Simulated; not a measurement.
Q: Name crystals whose computed values (plane-wave PAW PBEsol) fall in these windows: G_Hill (GPa) 25 to 33; highest Γ mode, no LO–TO term (cm⁻¹) 180 to 240.

A: 

```json
[
 {"crystal": "Sc, dhcp (α-La type)", "G_Hill (GPa)": "28.2", "highest Γ mode, no LO–TO term (cm⁻¹)": "215"},
 {"crystal": "GaSb, zinc blende", "G_Hill (GPa)": "31.0", "highest Γ mode, no LO–TO term (cm⁻¹)": "219"},
 {"crystal": "InAs, zinc blende", "G_Hill (GPa)": "26.6", "highest Γ mode, no LO–TO term (cm⁻¹)": "209"}
]
```
Others may fit too.

Not the usual ambient phase: Sc, dhcp (α-La type). All cells were relaxed under the symmetry of their starts (and spin orders); stability against distortions was not tested throughout. Rows with no word on spin ran without spin polarisation. Scalar-relativistic: spin–orbit coupling is off unless named, which matters more the heavier the elements.

Potentials: the earlier of the program's two PAW sets. The files were generated under PBE; for other functionals the program regenerates the frozen cores, and for LDA and PBEsol the local potential too.
